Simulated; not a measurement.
# Sc3Re: balancing the decomposition

These are results of an electronic-structure code, DFT PBE, scalar-relativistic, plane waves, PAW, not measurements. All cells share a 420 eV cutoff and Γ-centred k meshes spaced at most about 0.3 Å⁻¹ (about 0.25 or finer for metals, 2π included). No spin polarisation.

Energies over the elements count from the elements' standard structures at the same level, with no fitted energy shifts.

All energies are static (0 K, no zero-point motion). Spin–orbit coupling, which can matter for Re, is left out.

A trial structure of Sc3Re (reached from: random cell; relaxed: space group P6/mmm (No. 191), a = 5.782 Å, c = 2.804 Å) has a formation energy of 0.450 eV/atom. At its composition the lowest mixture among the elements and 2 reference phases computed alike (others may be missing) consists of these:

```tsv
phase	source	ΔE_f (eV/atom)
Sc (solid)	element	0.000
ScRe2 (P6_3/mmc)	Materials Project	-0.337
```

Q: Write the balanced decomposition and find its energy per atom, per formula unit and per mole of formula units.

A: Balancing Sc and Re gives 2 Sc3Re → 5 Sc + ScRe2. The left side holds 8 atoms, and the products take 5/8 (Sc) and 3/8 (ScRe2) of them. The mixture therefore lies at 5/8 × (0.000) + 3/8 × (-0.337) = -0.126 eV/atom. The reaction energy is -0.126 − (0.450) = -0.576 eV/atom. Times 4 atoms that is -2.304 eV per Sc3Re, and times 96.485 it is -222 kJ per mole of Sc3Re. Decomposition is downhill, so the trial structure is unstable against this mixture.
